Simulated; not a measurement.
Hf₃N₄:
```yaml
crystal:
  lattice:
    - [-3.36714, 3.36714, 3.36714]
    - [3.36714, -3.36714, 3.36714]
    - [3.36714, 3.36714, -3.36714]
  atoms:
    - { symbol: Hf, position: [0.25000, 0.62500, 0.37500] }
    - { symbol: Hf, position: [0.37500, 0.25000, 0.62500] }
    - { symbol: Hf, position: [0.75000, 0.87500, 0.12500] }
    - { symbol: Hf, position: [0.12500, 0.75000, 0.87500] }
    - { symbol: Hf, position: [0.62500, 0.37500, 0.25000] }
    - { symbol: Hf, position: [0.87500, 0.12500, 0.75000] }
    - { symbol: N, position: [0.13301, 0.13301, 0.13301] }
    - { symbol: N, position: [0.86699, 0.50000, 0.00000] }
    - { symbol: N, position: [0.50000, 0.00000, 0.36699] }
    - { symbol: N, position: [0.00000, 0.86699, 0.50000] }
    - { symbol: N, position: [0.36699, 0.50000, 0.00000] }
    - { symbol: N, position: [0.63301, 0.63301, 0.63301] }
    - { symbol: N, position: [0.00000, 0.36699, 0.50000] }
    - { symbol: N, position: [0.50000, 0.00000, 0.86699] }
```

Relaxed with PBE. Special points in fractions of this cell's reciprocal vectors: Γ (0.000, 0.000, 0.000); H (0.500, -0.500, 0.500); N (0.000, 0.000, 0.500); P (0.250, 0.250, 0.250).

### Question
List the band energies nearest the valence-band maximum at these points for the unnamed program at the PBE level (PAW).

### Answer
In eV from the valence-band maximum; about four levels below and three above (degenerate sets whole), none deeper than 8.9 eV; points with the same levels are listed once.

```json
[
 {"k": "Γ", "below": "-1.34 -1.34 -1.34 0.00 0.00 0.00", "above": "1.04 1.04 1.74 1.74 1.74"},
 {"k": "H", "below": "-0.54 -0.54 -0.54 -0.54", "above": "3.64 3.64 3.64 3.64 3.64 3.64"},
 {"k": "N", "below": "-1.62 -1.62 -0.82 -0.82", "above": "2.49 2.49 2.62 2.62"},
 {"k": "P", "below": "-1.78 -1.78 -1.78 -1.78 -1.41 -1.41", "above": "2.71 2.71 3.14 3.14 3.14 3.14"}
]
```

Space group I-43d. The cell was relaxed with PBE under the symmetry of its start. No spin polarisation was allowed. Spin–orbit coupling is left out wherever it is not named.

Potentials: the later of the program's two PAW sets.
